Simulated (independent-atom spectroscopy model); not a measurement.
Simulated: angle-resolved photoelectron peak ratio of a uniform film on a substrate, with effective attenuation lengths from TPP-2M inelastic mean free paths (nominal band gaps) corrected for elastic scattering by the single-scattering albedo, Dirac-Hartree-Slater cross sections, magic-angle geometry in the dipole approximation. Angles are from the surface normal. Film Nb (7.83 g/cm³) on MgO (3.58 g/cm³), photon energy 5414.7 eV, peaks Nb 2p3/2 (film) and Mg 1s (substrate).

Attenuation lengths: 3.95 nm for the film peak in the film, 5.17 nm for the substrate peak in the film and 7.19 nm in the substrate.

Q: The model is R = R∞·[1 − exp(−d/(L_f cos θ))]/exp(−d/(L_s cos θ)), with L_f and L_s the lengths of the film and substrate peaks in the film, and R∞ = 2.744 the ratio of the two bulk signals. How thick is the film?

```tsv
emission angle (°)	film/substrate ratio
0	4.45
10	4.55
20	4.87
30	5.48
40	6.61
45	7.52
50	8.82
55	10.8
```

A: d = 4.5 nm. At normal emission 1 − exp(−d/L_f) = 0.680 and exp(−d/L_s) = 0.419, which gives R ≈ 4.45.
